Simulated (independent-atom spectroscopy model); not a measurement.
**Microprobe k-ratios of Ta₂O₅**

Material: Ta₂O₅, density 8.2 g/cm³ (nominal value). k-ratios are calculated against notional pure-element standards by Monte Carlo with 8000 tracks; absorption is included, secondary fluorescence is not, and H to Be give no line. Absorption of lines under 1 keV comes from tables that are poor there, so their k-ratios are uncertain by tens of per cent; lines near an edge of the matrix are ill-defined too.

Input settings:

```yaml
task: "epma"
elements: ["Ta", "O"]
counts: [2, 5]
density: 8.2   # g/cm^3
beam_energy: 10.0   # keV
take_off_angle: 52.5   # deg
```

Beam 10 keV at normal incidence, take-off angle 52.5°.

```
 line  mass share (%)  k-ratio  k / mass fraction  escaping fraction  mean depth (nm)
Ta Mα            81.9    0.732               0.89               0.88              110
 O Kα            18.1    0.150               0.83               0.49              120
```

Run: 0.30 s of CPU time on 1 thread of Intel(R) Xeon(R) Processor @ 2.60GHz (shared host), peak memory 0.87 GiB. The time includes the standards where they had not yet been cached.
